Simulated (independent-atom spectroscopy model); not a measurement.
ScF₃: X-ray fluorescence

Material: ScF₃, density 2.393 g/cm³ (from a cell in the Crystallography Open Database). Calculated with the Sherman equation for a thick sample under monochromatic light: primary fluorescence only, ideal detector. Only a fixed set of main lines is modelled (Kα, Kβ; from Sc Lℓ, Lη, Lα, Lβ1-4,6,15, Lγ1-3; from Gd Mα and Mβ, which are rough), and Siegbahn partners within 80 eV are merged at their weighted mean. Lines under 1 keV or 0.3 % are left out.

Conditions: 8.048 keV photons, incidence 60°, take-off 40° from the surface.

```
energy (keV)  assignment  relative intensity  depth (μm)
       4.089    Sc Kα1,2               100.0          14
       4.461    Sc Kβ1,3                15.0          17
```

The depth is the 1/e sampling depth of each line in this geometry.

No peak is listed for F: its lines are not excited, lie outside the range or fall under the cut.
